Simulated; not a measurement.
# From formation energies to a reaction energy: In3P

Computed with an electronic-structure code, DFT PBE, scalar-relativistic, plane waves, PAW. Settings: cutoff 420 eV, Γ-centred meshes spaced at most about 0.3 Å⁻¹, and about 0.25 Å⁻¹ or finer for metals (2π included), Gaussian smearing. No spin polarisation.

Formation energies are uncorrected and refer to the elements' standard structures at the same level. The references include black phosphorus.

These are static total energies at zero pressure. The reference form of P is held partly by dispersion forces, which this level lacks.

A trial structure of In3P (reached from: random cell; relaxed: space group P6/mmm (No. 191), a = 6.219 Å, c = 2.989 Å) has a formation energy of 0.294 eV/atom. At its composition the lowest mixture among the elements and 2 reference phases computed alike (others may be missing) consists of these:

```json
{"phase": "In (solid)", "source": "element", "ΔE_f (eV/atom)": "-0.002"}
{"phase": "InP (F-43m)", "source": "Materials Project", "ΔE_f (eV/atom)": "-0.245"}
```

The lowest database cell of In (-0.002) lies slightly below the reference, hence the non-zero entry.

**Question.** Write the balanced decomposition and find its energy per atom, per formula unit and per mole of formula units.

**Answer.** Balancing In and P gives In3P → 2 In + InP. The left side holds 4 atoms, and the products take 2/4 (In) and 2/4 (InP) of them. The mixture therefore lies at 2/4 × (-0.002) + 2/4 × (-0.245) = -0.124 eV/atom. The reaction energy is -0.124 − (0.294) = -0.418 eV/atom. Times 4 atoms that is -1.672 eV per In3P, and times 96.485 it is -161 kJ per mole of In3P. Decomposition is downhill, so the trial structure is unstable against this mixture.
